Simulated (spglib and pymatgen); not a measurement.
**SnPd$_{3}$ in Pm-3m**

Space group Pm-3m (No. 221); a = 4.007 Å, b = 4.007 Å, c = 4.007 Å, α = 90.00°, β = 90.00°, γ = 90.00°

```
atom  site  symmetry       x       y       z
----  ----  --------  ------  ------  ------
Sn      1a      m-3m  0.0000  0.0000  0.0000
Pd      3c    4/mm.m  0.0000  0.5000  0.5000
```

The cell is strained by -3 % along [111]; perpendicular directions and fractional coordinates are kept.

Problem. Which space group has the crystal after this change?

Solution. Trigonal, point group -3m (order 12, from 48), Pearson symbol hR4. Sites in one of the equivalent settings:

Space group R-3m, hexagonal axes (No. 166); a = b = 5.6668 Å, c = 6.7322 Å, α = β = 90.00°, γ = 120.00°

```
atom  site  symmetry       x       y       z
----  ----  --------  ------  ------  ------
Sn      3a       -3m  0.0000  0.0000  0.0000
Pd      9e      .2/m  0.0000  0.5000  0.0000
```

Coordinates from mp-718 of the Materials Project (computed, not measured). By spglib and pymatgen, symprec 0.01 Å.
